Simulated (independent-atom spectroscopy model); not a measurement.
**Angle-resolved photoemission from 0.78 nm V on SiC**

Model calculation of the angle-resolved photoelectron peak ratio of a uniform film on a substrate, with effective attenuation lengths from TPP-2M inelastic mean free paths (nominal band gaps) corrected for elastic scattering by the single-scattering albedo, Dirac-Hartree-Slater cross sections, magic-angle geometry in the dipole approximation. Angles are from the surface normal. Film V (5.99 g/cm³) on SiC (3.21 g/cm³), photon energy 1486.7 eV, peaks V 2p3/2 (film) and C 1s (substrate).

Attenuation lengths: 1.49 nm for the film peak in the film, 1.79 nm for the substrate peak in the film and 2.32 nm in the substrate.

The ratio is R = R∞·[1 − exp(−d/(L_f cos θ))]/exp(−d/(L_s cos θ)), with L_f and L_s the first two lengths and R∞ = 5.923 the ratio of the bulk signals, which holds the third.

```
emission angle (°)  film/substrate ratio
                 0                  3.72
                10                  3.79
                20                  4.01
                30                  4.43
                40                  5.16
                45                  5.72
                50                  6.48
                55                  7.55
```
